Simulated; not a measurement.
LiGa in space group Fd-3m (No. 227; Li on 8a, Ga on 8b), the unnamed program at the PBE level (PAW), all energies at zero smearing, with the estimated change up to a 700 eV cutoff added, with one set of potentials and settings (totals compare only within such a set). Cell of 4 atoms (2 Li, 2 Ga): -7976.723 eV.

| element | reference phase | E (eV/atom) |
|---|---|---|
| Li | Fm-3m, 1 atoms in the cell | -204.6902 |
| Ga | Cmce, 4 atoms in the cell | -3783.0209 |

Formation energy per atom, worked out: (-7976.723 − 2×(-204.6902) − 2×(-3783.0209))/4 = -0.325 eV/atom (-31 kJ per mol of atoms), at 0 K, without zero-point energy or fitted corrections.

The first step of the workflow began from a Materials Project structure, measured or hypothetical; the Crystallography Open Database files this formula in space group No. 227, but the cells were not matched. Whether it is the stable phase at ambient conditions was not checked. Symmetry was held in the PBE relaxation; whether a distortion lowers the energy is not shown. The references are the lowest solids computed at this level, not always the standard phases.

Potentials: the later of the program's two PAW sets.
